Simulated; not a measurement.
Input file for the program:

Input:
```yaml
crystal:
  lattice:
    - [1.4429078031, -2.5001416981, 0.0]
    - [1.4429078031, 2.5001416981, 0.0]
    - [0.0, 0.0, 4.8094030568]
  atoms:
    - { symbol: Au, position: [0.6665716695, 0.3334283305, 0.25] }
    - { symbol: Au, position: [0.3334283305, 0.6665716695, 0.75] }
kpoints:
  mp_grid: { grid: [16, 16, 9] }
hamiltonian:
  xc: r2scan
  dispersion: d4
  pseudopotentials: { kind: paw }
scf:
  occupations: { method: gaussian, width: 0.1 }
relax:
  f_tol: 0.01
  max_steps: 60
  cell: { stress_tol: 0.015 }
output: { eigenvalues: true }
```

Output (shortened):

```
Pseudopotential: Au, paw, valence charge 19
Functional definition: r2SCAN
Crystal: 2 atoms, lattice volume = 34.700 Å³
Basis set: ecut = 500 eV, 881 PW (Γ), exchange–correlation on 96×96×144 points (64 copies of the dense FFT grid, shifted against one another)
Bands: 23, of which v1, the nominal top of the filled ones, is band 19 counted from 1 (18 counted from 0)
Symmetry: 8 space group operations
Space group: Cmcm (ITA 63), of the structure as read, at distance tolerance 3.3e-5 Å
k-points: 365 of 2304
SCF iter   1: F=—  HF=-26327.457951 eV  |F-HF|=—  |Δ(HF+E_count)|=         —  Δρ=1.51e-2  dr2=8.05e-2  dr2_τ=5.98e-3  ethr=1.77e-3  ⟨swp⟩=4.7  Hψ=31687  notcnv=0
preconditioner: auto → Kerker (q_TF=auto, 2.770 Å⁻¹)
SCF iter   2: F=—  HF=-26327.441151 eV  |F-HF|=—  |Δ(HF+E_count)|=   1.68e-2  Δρ=6.10e-3  dr2=1.21e-2  dr2_τ=2.14e-3  ethr=2.12e-4  ⟨swp⟩=2.1  Hψ=14039  notcnv=0  defer=3
SCF iter   3: F=—  HF=-26327.441740 eV  |F-HF|=—  |Δ(HF+E_count)|=   5.89e-4  Δρ=2.16e-3  dr2=1.26e-3  dr2_τ=5.77e-5  ethr=3.18e-5  ⟨swp⟩=2.0  Hψ=11479  notcnv=0  defer=3
SCF iter   4: F=—  HF=-26327.442159 eV  |F-HF|=—  |Δ(HF+E_count)|=   4.19e-4  Δρ=6.17e-4  dr2=8.70e-5  dr2_τ=7.42e-6  ethr=3.30e-6  ⟨swp⟩=2.0  Hψ=15259  notcnv=0  defer=3
SCF iter   5: F=—  HF=-26327.442189 eV  |F-HF|=—  |Δ(HF+E_count)|=   2.92e-5  Δρ=1.87e-4  dr2=1.42e-5  dr2_τ=7.20e-7  ethr=2.29e-7  ⟨swp⟩=2.3  Hψ=13259  notcnv=0  defer=3
SCF iter   6: F=—  HF=-26327.442189 eV  |F-HF|=—  |Δ(HF+E_count)|=   3.39e-7  Δρ=3.69e-5  dr2=4.72e-7  dr2_τ=1.18e-8  ethr=3.75e-8  ⟨swp⟩=2.0  Hψ=12147  notcnv=0  defer=3
SCF iter   7: F=-26327.442189 eV  HF=-26327.442189 eV  |F-HF|=1.30e-8  |Δ(HF+E_count)|=   1.78e-7  Δρ=9.34e-6  dr2=3.07e-8  dr2_τ=3.62e-9  ethr=2.63e-10  ⟨swp⟩=6.2  Hψ=35202  notcnv=0
SCF 1 converged in 7 iterations: F = -26327.442189 eV  dr2 = 3.07e-8
relax step   1: F+E_penalty+E_count = -26327.44218907 eV  Δ(F+E_penalty+E_count) = +0.000e0 eV  max|allowed force component| = 2.855e-4 eV/Å  Δτ_max = 0.0000 Å  P = +0.368 GPa  Ω = 34.700 Å³  (7 SCF iters, dr2 threshold 1.00e-7 eV, accepted)
Crystal: 2 atoms, lattice volume = 34.938 Å³
iter 1 solved again at ethr=6.10e-7 eV; its pass at ethr=3.10e-3 eV (dr2=2.32e-4 eV) is discarded
SCF iter   1: F=—  HF=-26327.438114 eV  |F-HF|=—  |Δ(HF+E_count)|=         —  Δρ=9.71e-4  dr2=3.41e-4  dr2_τ=3.30e-3  ethr=6.10e-7  ⟨swp⟩=2.1  Hψ=40984  notcnv=0
preconditioner: auto → Kerker (q_TF=auto, 2.767 Å⁻¹)
SCF iter   2: F=—  HF=-26327.441912 eV  |F-HF|=—  |Δ(HF+E_count)|=   3.80e-3  Δρ=3.25e-4  dr2=1.95e-5  dr2_τ=1.79e-5  ethr=6.10e-7  ⟨swp⟩=2.0  Hψ=14257  notcnv=0
SCF iter   3: F=—  HF=-26327.441917 eV  |F-HF|=—  |Δ(HF+E_count)|=   5.15e-6  Δρ=1.84e-4  dr2=5.34e-6  dr2_τ=7.31e-7  ethr=5.12e-8  ⟨swp⟩=2.7  Hψ=14677  notcnv=0
SCF iter   4: F=—  HF=-26327.441919 eV  |F-HF|=—  |Δ(HF+E_count)|=   2.47e-6  Δρ=4.68e-5  dr2=8.60e-7  dr2_τ=6.17e-8  ethr=1.41e-8  ⟨swp⟩=2.0  Hψ=15222  notcnv=0
SCF iter   5: F=-26327.441919 eV  HF=-26327.441919 eV  |F-HF|=9.39e-8  |Δ(HF+E_count)|=   7.47e-8  Δρ=1.98e-5  dr2=1.62e-7  dr2_τ=5.37e-9  ethr=5.26e-10  ⟨swp⟩=5.0  Hψ=33723  notcnv=0
SCF 2 converged in 5 iterations: F = -26327.441919 eV  dr2 = 1.62e-7
relax step   2: F+E_penalty+E_count = -26327.44191905 eV  Δ(F+E_penalty+E_count) = +2.700e-4 eV  max|allowed force component| = 1.439e-4 eV/Å  Δτ_max = 0.0001 Å  P = -0.724 GPa  Ω = 34.938 Å³  energy of the carried Pulay correction = -1.183e-4 eV  (5 SCF …
Crystal: 2 atoms, lattice volume = 34.785 Å³
iter 1 solved again at ethr=2.21e-7 eV; its pass at ethr=3.10e-3 eV (dr2=8.38e-5 eV) is discarded
SCF iter   1: F=—  HF=-26327.440936 eV  |F-HF|=—  |Δ(HF+E_count)|=         —  Δρ=5.76e-4  dr2=1.25e-4  dr2_τ=1.18e-3  ethr=2.21e-7  ⟨swp⟩=2.1  Hψ=40123  notcnv=0
preconditioner: auto → Kerker (q_TF=auto, 2.769 Å⁻¹)
SCF iter   2: F=—  HF=-26327.442338 eV  |F-HF|=—  |Δ(HF+E_count)|=   1.40e-3  Δρ=1.79e-4  dr2=6.00e-6  dr2_τ=6.54e-6  ethr=2.21e-7  ⟨swp⟩=2.0  Hψ=13746  notcnv=0
SCF iter   3: F=—  HF=-26327.442341 eV  |F-HF|=—  |Δ(HF+E_count)|=   3.08e-6  Δρ=9.40e-5  dr2=1.29e-6  dr2_τ=2.41e-7  ethr=1.58e-8  ⟨swp⟩=2.7  Hψ=15456  notcnv=0
SCF iter   4: F=—  HF=-26327.442339 eV  |F-HF|=—  |Δ(HF+E_count)|=   2.31e-6  Δρ=2.60e-5  dr2=2.67e-7  dr2_τ=1.60e-8  ethr=3.38e-9  ⟨swp⟩=2.0  Hψ=15288  notcnv=0
SCF iter   5: F=—  HF=-26327.442339 eV  |F-HF|=—  |Δ(HF+E_count)|=   5.25e-9  Δρ=1.23e-5  dr2=6.18e-8  dr2_τ=2.18e-9  ethr=7.02e-10  ⟨swp⟩=2.2  Hψ=12500  notcnv=0
SCF iter   6: F=—  HF=-26327.442339 eV  |F-HF|=—  |Δ(HF+E_count)|=   8.05e-9  Δρ=5.35e-6  dr2=1.10e-8  dr2_τ=4.98e-10  ethr=1.63e-10  ⟨swp⟩=2.6  Hψ=12393  notcnv=0
SCF iter   7: F=—  HF=-26327.442339 eV  |F-HF|=—  |Δ(HF+E_count)|=   2.71e-9  Δρ=1.30e-6  dr2=6.41e-10  dr2_τ=3.17e-11  ethr=2.90e-11  ⟨swp⟩=2.0  Hψ=11713  notcnv=0
SCF iter   8: F=—  HF=-26327.442339 eV  |F-HF|=—  |Δ(HF+E_count)|=  1.56e-10  Δρ=3.38e-7  dr2=4.31e-11  dr2_τ=1.84e-12  ethr=1.69e-12  ⟨swp⟩=2.4  Hψ=13127  notcnv=0
SCF iter   9: F=-26327.442339 eV  HF=-26327.442339 eV  |F-HF|=1.09e-11  |Δ(HF+E_count)|=  1.46e-11  Δρ=5.08e-8  dr2=9.36e-13  dr2_τ=7.10e-14  ethr=1.00e-12  ⟨swp⟩=4.0  Hψ=36049  notcnv=0
SCF 3 converged in 9 iterations: F = -26327.442339 eV  dr2 = 9.36e-13
relax step   3: F+E_penalty+E_count = -26327.44233875 eV  Δ(F+E_penalty+E_count) = -1.497e-4 eV  max|allowed force component| = 1.878e-4 eV/Å  Δτ_max = 0.0001 Å  P = -0.038 GPa  Ω = 34.785 Å³  energy of the carried Pulay correction = -4.221e-5 eV  (9 SCF iters, accepted)
Crystal: 2 atoms, lattice volume = 34.772 Å³
iter 1 solved again at ethr=9.37e-8 eV; its pass at ethr=3.10e-3 eV (dr2=3.56e-5 eV) is discarded
SCF iter   1: F=—  HF=-26327.441720 eV  |F-HF|=—  |Δ(HF+E_count)|=         —  Δρ=2.88e-4  dr2=1.08e-5  dr2_τ=6.90e-4  ethr=9.37e-8  ⟨swp⟩=3.1  Hψ=43689  notcnv=0
preconditioner: auto → Kerker (q_TF=auto, 2.769 Å⁻¹)
SCF iter   2: F=—  HF=-26327.442411 eV  |F-HF|=—  |Δ(HF+E_count)|=   6.91e-4  Δρ=1.88e-4  dr2=6.31e-6  dr2_τ=3.31e-7  ethr=2.84e-8  ⟨swp⟩=2.1  Hψ=15414  notcnv=0
SCF iter   3: F=—  HF=-26327.442412 eV  |F-HF|=—  |Δ(HF+E_count)|=   4.23e-7  Δρ=1.04e-4  dr2=2.08e-6  dr2_τ=1.58e-7  ethr=1.66e-8  ⟨swp⟩=1.8  Hψ=9294  notcnv=0
SCF iter   4: F=-26327.442412 eV  HF=-26327.442412 eV  |F-HF|=1.68e-8  |Δ(HF+E_count)|=   2.45e-7  Δρ=1.27e-5  dr2=4.27e-8  dr2_τ=4.10e-9  ethr=2.30e-10  ⟨swp⟩=3.3  Hψ=36660  notcnv=0
SCF 4 converged in 4 iterations: F = -26327.442412 eV  dr2 = 4.27e-8
relax step   4: F+E_penalty+E_count = -26327.44241209 eV  Δ(F+E_penalty+E_count) = -7.334e-5 eV  max|allowed force component| = 2.351e-5 eV/Å  Δτ_max = 0.0002 Å  P = -0.004 GPa  Ω = 34.772 Å³  energy of the carried Pulay correction = -3.488e-5 eV  (4 SCF …
Crystal: 2 atoms, lattice volume = 34.772 Å³
iter 1 solved again at ethr=2.50e-9 eV; its pass at ethr=3.10e-3 eV (dr2=9.50e-7 eV) is discarded
SCF iter   1: F=—  HF=-26327.442119 eV  |F-HF|=—  |Δ(HF+E_count)|=         —  Δρ=3.66e-4  dr2=8.62e-7  dr2_τ=8.14e-8  ethr=2.50e-9  ⟨swp⟩=4.0  Hψ=60419  notcnv=0
preconditioner: auto → Kerker (q_TF=auto, 2.769 Å⁻¹)
SCF iter   2: F=—  HF=-26327.442353 eV  |F-HF|=—  |Δ(HF+E_count)|=   2.34e-4  Δρ=1.85e-4  dr2=2.27e-7  dr2_τ=4.43e-6  ethr=2.27e-9  ⟨swp⟩=2.0  Hψ=12181  notcnv=0
SCF iter   3: F=—  HF=-26327.442452 eV  |F-HF|=—  |Δ(HF+E_count)|=   9.90e-5  Δρ=4.75e-6  dr2=5.12e-9  dr2_τ=6.60e-10  ethr=5.97e-10  ⟨swp⟩=2.0  Hψ=12440  notcnv=0
SCF iter   4: F=—  HF=-26327.442452 eV  |F-HF|=—  |Δ(HF+E_count)|=   2.24e-8  Δρ=1.51e-6  dr2=7.15e-10  dr2_τ=5.13e-11  ethr=1.35e-11  ⟨swp⟩=2.0  Hψ=12441  notcnv=0
SCF iter   5: F=—  HF=-26327.442452 eV  |F-HF|=—  |Δ(HF+E_count)|=  9.68e-10  Δρ=3.89e-7  dr2=3.72e-11  dr2_τ=2.52e-12  ethr=1.88e-12  ⟨swp⟩=2.0  Hψ=12423  notcnv=0
SCF iter   6: F=—  HF=-26327.442452 eV  |F-HF|=—  |Δ(HF+E_count)|=  1.27e-10  Δρ=1.20e-7  dr2=3.78e-12  dr2_τ=9.80e-13  ethr=1.00e-12  ⟨swp⟩=2.0  Hψ=11313  notcnv=0
SCF iter   7: F=-26327.442452 eV  HF=-26327.442452 eV  |F-HF|=1.09e-11  |Δ(HF+E_count)|=  7.28e-12  Δρ=4.53e-8  dr2=8.16e-13  dr2_τ=1.45e-14  ethr=1.00e-12  ⟨swp⟩=5.0  Hψ=32659  notcnv=0
SCF 5 converged in 7 iterations: F = -26327.442452 eV  dr2 = 8.16e-13
relax step   5: F+E_penalty+E_count = -26327.44245241 eV  Δ(F+E_penalty+E_count) = -4.032e-5 eV  max|allowed force component| = 8.525e-6 eV/Å  Δτ_max = 0.0000 Å  P = -0.003 GPa  Ω = 34.772 Å³  stress off target by 1.42e-2 GPa  SCF on the basis re-selected at …
basis re-selected at this cell: Δ(F+E_penalty+E_count) = -4.032e-5 eV, ΔP = +0.001 GPa vs the last step
the relaxation is at rest under the 8 symmetry operations that the run kept from its start: a minimum is not shown …
SCF converged after 7 iterations
Free energy (F): -26327.442452 eV
Harris-Foulkes:  -26327.442452 eV  (|F-HF|=1.09e-11)
Internal energy: -26327.437078 eV  (E = F + TS)
E sigma→0 (E₀):  -26327.439765 eV
Entropy (-TS):   -0.005375 eV (-2.687 meV/atom)
Fermi energy:    19.968130 eV
--- Per-component energies (eV) ---
  E_band       = -469.504314
  E_kinetic    = 1211.056967
  E_local      = -3481.139712  (includes V_loc(G=0)·N_el)
  E_nonlocal   = 151.985796
  E_hartree    = 1485.494133
  E_xc         = -436.114768
  E_vxc        = -613.359478  (∫ρ·V_xc dr)
  E_paw        = -19462.642396  (= ΣΔE_a)
  E_vpaw       = -750.875166  (= ΣTr[D̂ρ^β])
  E_aug_tail   = 0.001340  (compensation charges beyond the density's cutoff)
  E_vtau       = 41.837681  (kinetic-family band-sum trace: ∫τ·v_τ [+ j·A + Jᵃ·Aᵃ] dr)
  E_ewald      = -5795.274558
  E_disp       = -0.451231  (pairwise vdW)
  E_core_change = -0.352647  (= ΣΔE_core)
  E_smearing   = -0.005375  (= −TS)
  E_closure    =  0.000000  (closes the sum)
  Σ components = -26327.442452   (vs F -26327.442452, Δ=0.00e0)
  [band-id]    e_kinetic+e_local+e_nonlocal+2·e_hartree+e_vxc+e_vpaw+e_augmentation_tail+e_vtau = -469.504307   (vs E_band -469.504314, Δ=6.99e-6)
--- Forces (eV/Å), atoms counted from 1 ---
  atom   1  Au     0.00000000     0.00000853     0.00000000
  atom   2  Au     0.00000000    -0.00000853     0.00000000
  max |Σ_I F_I| component: 0.00e0 eV/Å
--- Stress (GPa, compression-positive) ---
        0.004336       0.000000       0.000000
        0.000000       0.002149       0.000000
        0.000000       0.000000      -0.014247
  P = ⅓ Tr σ = -0.0026 GPa (-0.026 kbar)
--- Band table (eV; the first three rows and the last of 365) ---
  k-point 0: bands = ["-87.6175", "-87.6066", "-38.5975", "-38.4170", "-38.4169", "-38.3908", "-38.3866", "-38.3865", "10.0779", "12.4868", "14.9948", "15.1998", "15.2048", "15.5238", "15.5278", "16.1128", "16.1148", "17.5486", "17.5489", "19.1469", …
  k-point 1: bands = ["-87.6172", "-87.6069", "-38.5914", "-38.4161", "-38.4160", "-38.3971", "-38.3875", "-38.3874", "10.1854", "12.4888", "14.9682", "15.1688", "15.1736", "15.4899", "15.4939", "16.1996", "16.2017", "17.5344", "17.5346", "18.4000", …
  k-point 2: bands = ["-87.6162", "-87.6079", "-38.5736", "-38.4152", "-38.4134", "-38.4134", "-38.3901", "-38.3900", "10.4984", "12.4738", "14.9028", "15.1142", "15.1188", "15.4010", "15.4050", "16.4143", "16.4165", "17.1110", "17.4821", "17.4823", …
  k-point 364: bands = ["-87.6040", "-87.6033", "-38.6013", "-38.5953", "-38.4564", "-38.4501", "-38.4457", "-38.4420", "12.7614", "12.9511", "13.8559", "13.9720", "16.0614", "16.5062", "17.0457", "17.6727", "17.9315", "17.9591", "20.3075", "20.7971", …
--- Relaxed structure (4 steps of the walk, 3 accepted, 1 SCFs on fresh bases) ---
  F+E_penalty+E_count = -26327.44245241 eV   max|allowed force component| = 8.525e-6 eV/Å   (the final SCF, on the basis selected at the relaxed cell)
  cell:  # Å, volume = 34.7715 Å³
    - [1.446853788375261, -2.506941547786025, 0.0]
    - [1.446853788375261, 2.506941547786025, 0.0]
    - [0.0, 0.0, 4.793192960922565]
  atoms:
    - { symbol: Au, position: [0.6666331026813208, 0.3333668973186792, 0.25] }
    - { symbol: Au, position: [0.3333668973186792, 0.6666331026813208, 0.7500000000000001] }
```

Cost: about 2.4 core-minutes (a rough figure) on shared cores.

Space group P6_3/mmc (hcp (Mg type)). The workflow started from a Materials Project entry (that database holds measured and hypothetical structures alike); the Crystallography Open Database files this formula in space group No. 194, but the cells were not matched. It is not the phase usual at ambient conditions (space group No. 225). The r²SCAN+D4 relaxation kept the symmetry of its start; whether a distortion lowers the energy is not shown. The pairwise dispersion correction was not fitted to metals. Point labels and valley counts follow the cell and symmetry of the run, lower than the named group. Spin–orbit coupling is left out wherever it is not named.

Potentials: the later of the program's two PAW sets.

The program is a plane-wave DFT code.
